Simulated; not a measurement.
Relaxation: LaH$_{3}$C$_{3}$O$_{6}$

Run with:

```bash
dft run input.yaml --threads 2 --pin off --max-ram 3584MiB --backend cpu --events-out ev --progress --plain --runs-dir out
```

Input:

```yaml
crystal:
  lattice:
    - [5.249309, 3.030687, 1.331871]
    - [-5.249309, 3.030687, 1.331871]
    - [0.0, -6.061385, 1.331871]
  atoms:
    - { symbol: La, position: [0.06803, 0.06803, 0.06803] }
    - { symbol: O, position: [0.1817, 0.1818, 0.785] }
    - { symbol: O, position: [0.785, 0.1817, 0.1818] }
    - { symbol: O, position: [0.1818, 0.785, 0.1817] }
    - { symbol: O, position: [0.4791, 0.4792, 0.7302] }
    - { symbol: O, position: [0.7302, 0.4791, 0.4792] }
    - { symbol: O, position: [0.4792, 0.7302, 0.4791] }
    - { symbol: C, position: [0.4575, 0.4574, 0.9191] }
    - { symbol: C, position: [0.9191, 0.4575, 0.4574] }
    - { symbol: C, position: [0.4574, 0.9191, 0.4575] }
    - { symbol: H, position: [0.693896, 0.693796, 0.213875] }
    - { symbol: H, position: [0.213875, 0.693896, 0.693796] }
    - { symbol: H, position: [0.693796, 0.213875, 0.693896] }
  symmetry: { tolerance: 0.0003 }
kpoints:
  mp_grid: { grid: [5, 5, 5], shift: [0, 0, 0] }
magnetization:
  spin_polarized: false
scf:
  occupations: { method: fermi_dirac }
  lower_state_search: "off"
hamiltonian:
  pseudopotentials: { kind: paw }
  xc: r2scan
basis:
  ecutwfc: 500
  fft_grid_basis: typed
relax:
  max_steps: 80
  cell: { p_target: 0.0 }
output:
  forces: true
  stress: true
  eigenvalues: true
  populations: true
  elf: true
  write_potential: true
  volumetric_format: npy
  dos:
    e_range: [-12, 8]
    de: 0.05
    projected: { site_lists: { C: [C], H: [H], La: [La], O: [O] } }
  bader: false
checkpoint:
  read: saved_state
```

Origin of the cell: a known structure type with other elements, at an estimated volume, so it need not be a known compound.

The smearing width isn't typed, so it takes its default of 0.1 eV.

The saved state is a converged single point of the same cell.

Steps («new basis» is an SCF on plane waves selected anew at the same cell):

| step | ΔF (meV/atom) | max force component (eV/Å) | P (GPa) | volume (Å³) | SCF iterations | step was |
| --- | --- | --- | --- | --- | --- | --- |
| 1 | 0.0 | 2.145 | 6.18 | 127.13 | 6 | accepted |
| 2 | -25.5 | 0.418 | -2.59 | 145.40 | 8 | accepted |
| 3 | -32.7 | 0.211 | -0.75 | 140.03 | 7 | accepted |
| 4 | -33.5 | 0.036 | 0.22 | 138.09 | 7 | accepted |
| 5 | -33.6 | 0.023 | 0.01 | 138.51 | 5 | accepted |
| 6 | -33.6 | 0.050 | 0.10 | 138.51 | 5 | rejected |
| 7 | -33.6 | 0.008 | 0.01 | 138.54 | 8 | accepted |
| 8 | -33.6 | 0.007 | 0.04 | 138.55 | 6 | accepted |
| 9 | -34.1 | 0.006 | 0.03 | 138.55 | 7 | new basis |

Step 1, with forces in eV/Å:

```xyz
13
Lattice="5.249 3.031 1.332 -5.249 3.031 1.332 0.000 -6.061 1.332" Properties=species:S:1:pos:R:3:forces:R:3 pbc="T T T" step=1
La    0.000    0.000    0.272    0.000    0.000   -0.130
O     0.000   -3.657    1.530    0.000    1.156    0.173
O     3.167    1.828    1.530   -1.001   -0.578    0.173
O    -3.167    1.828    1.530    1.001   -0.578    0.173
O     0.000   -1.522    2.249    0.000   -2.145    0.164
O     1.318    0.761    2.249    1.857    1.072    0.164
O    -1.318    0.761    2.249   -1.857    1.072    0.164
C     0.000   -2.798    2.443    0.000    1.053   -0.793
C     2.423    1.399    2.443   -0.912   -0.526   -0.793
C    -2.423    1.399    2.443    0.912   -0.526   -0.793
H     0.000    2.909    2.133    0.000    0.037    0.499
H    -2.520   -1.455    2.133   -0.032   -0.019    0.499
H     2.520   -1.455    2.133    0.032   -0.019    0.499
```

Step 2, with forces in eV/Å:

```xyz
13
Lattice="5.480 3.164 1.398 -5.480 3.164 1.398 0.000 -6.328 1.398" Properties=species:S:1:pos:R:3:forces:R:3 pbc="T T T" step=2
La    0.000    0.000    0.290    0.000    0.000    0.026
O     0.000   -3.752    1.639    0.000   -0.418   -0.149
O     3.250    1.876    1.639    0.362    0.209   -0.149
O    -3.250    1.876    1.639   -0.362    0.209   -0.149
O     0.000   -1.653    2.372    0.000    0.324    0.120
O     1.432    0.827    2.372   -0.280   -0.162    0.120
O    -1.432    0.827    2.372    0.280   -0.162    0.120
C     0.000   -2.910    2.559    0.000    0.180   -0.234
C     2.521    1.455    2.559   -0.156   -0.090   -0.234
C    -2.521    1.455    2.559    0.156   -0.090   -0.234
H     0.000    3.063    2.195    0.000    0.004    0.254
H    -2.652   -1.531    2.195   -0.003   -0.002    0.254
H     2.652   -1.531    2.195    0.003   -0.002    0.254
```

Step 3, with forces in eV/Å:

```xyz
13
Lattice="5.372 3.101 1.401 -5.372 3.101 1.401 0.000 -6.203 1.401" Properties=species:S:1:pos:R:3:forces:R:3 pbc="T T T" step=3
La    0.000    0.000    0.295    0.000    0.000   -0.020
O     0.000   -3.673    1.640    0.000   -0.106   -0.029
O     3.181    1.836    1.640    0.092    0.053   -0.029
O    -3.181    1.836    1.640   -0.092    0.053   -0.029
O     0.000   -1.572    2.381    0.000   -0.211    0.096
O     1.361    0.786    2.381    0.183    0.106    0.096
O    -1.361    0.786    2.381   -0.183    0.106    0.096
C     0.000   -2.829    2.563    0.000    0.163   -0.192
C     2.450    1.415    2.563   -0.142   -0.082   -0.192
C    -2.450    1.415    2.563    0.142   -0.082   -0.192
H     0.000    3.018    2.199    0.000   -0.002    0.132
H    -2.614   -1.509    2.199    0.001    0.001    0.132
H     2.614   -1.509    2.199   -0.001    0.001    0.132
```

Step 4, with forces in eV/Å:

```xyz
13
Lattice="5.362 3.096 1.386 -5.362 3.096 1.386 0.000 -6.192 1.386" Properties=species:S:1:pos:R:3:forces:R:3 pbc="T T T" step=4
La    0.000    0.000    0.296    0.000    0.000   -0.036
O     0.000   -3.681    1.607    0.000   -0.018   -0.004
O     3.188    1.841    1.608    0.015    0.009   -0.004
O    -3.188    1.841    1.608   -0.015    0.009   -0.004
O     0.000   -1.587    2.363    0.000   -0.019   -0.010
O     1.374    0.794    2.363    0.016    0.009   -0.010
O    -1.374    0.794    2.363   -0.016    0.009   -0.010
C     0.000   -2.843    2.535    0.000    0.024    0.005
C     2.462    1.421    2.535   -0.021   -0.012    0.005
C    -2.462    1.421    2.535    0.021   -0.012    0.005
H     0.000    2.989    2.186    0.000    0.021    0.022
H    -2.588   -1.494    2.186   -0.018   -0.010    0.022
H     2.588   -1.494    2.186    0.018   -0.010    0.022
```

Step 5, with forces in eV/Å:

```xyz
13
Lattice="5.366 3.098 1.389 -5.366 3.098 1.389 0.000 -6.196 1.389" Properties=species:S:1:pos:R:3:forces:R:3 pbc="T T T" step=5
La    0.000    0.000    0.289    0.000    0.000   -0.005
O     0.000   -3.684    1.617    0.000   -0.009    0.006
O     3.191    1.842    1.617    0.008    0.004    0.006
O    -3.191    1.842    1.617   -0.008    0.004    0.006
O     0.000   -1.586    2.360    0.000   -0.014    0.007
O     1.373    0.793    2.360    0.012    0.007    0.007
O    -1.373    0.793    2.360   -0.012    0.007    0.007
C     0.000   -2.840    2.540    0.000    0.000   -0.023
C     2.459    1.420    2.540    0.000    0.000   -0.023
C    -2.459    1.420    2.540    0.000    0.000   -0.023
H     0.000    3.003    2.192    0.000    0.006    0.011
H    -2.601   -1.501    2.192   -0.006   -0.003    0.011
H     2.601   -1.501    2.192    0.006   -0.003    0.011
```

Step 9, with forces in eV/Å:

```xyz
13
Lattice="5.364 3.097 1.390 -5.364 3.097 1.390 0.000 -6.193 1.390" Properties=species:S:1:pos:R:3:forces:R:3 pbc="T T T" step=9
La    0.000    0.000    0.288    0.000    0.000    0.002
O     0.000   -3.685    1.621    0.000   -0.006   -0.004
O     3.192    1.843    1.621    0.005    0.003   -0.004
O    -3.192    1.843    1.621   -0.005    0.003   -0.004
O     0.000   -1.586    2.361    0.000    0.006    0.002
O     1.374    0.793    2.361   -0.005   -0.003    0.002
O    -1.374    0.793    2.361    0.005   -0.003    0.002
C     0.000   -2.840    2.542    0.000   -0.004    0.004
C     2.459    1.420    2.542    0.003    0.002    0.004
C    -2.459    1.420    2.542   -0.003    0.002    0.004
H     0.000    3.002    2.194    0.000    0.002   -0.002
H    -2.600   -1.501    2.194   -0.002   -0.001   -0.002
H     2.600   -1.501    2.194    0.002   -0.001   -0.002
```

* Free energy lowered by: 34.1 meV/atom
* Volume change: 8.98 %
* Final pressure: 0.03 GPa
* Relaxation steps listed: 9

Caveats: no spin-orbit coupling, though heavy elements are present; the relaxation held the start's symmetry, so the end may be a saddle point.

It ran for 93 s on 2 threads of Intel(R) Xeon(R) 6975P-C (Granite Rapids), on a shared host, peak memory 0.94 GiB, from a saved density.
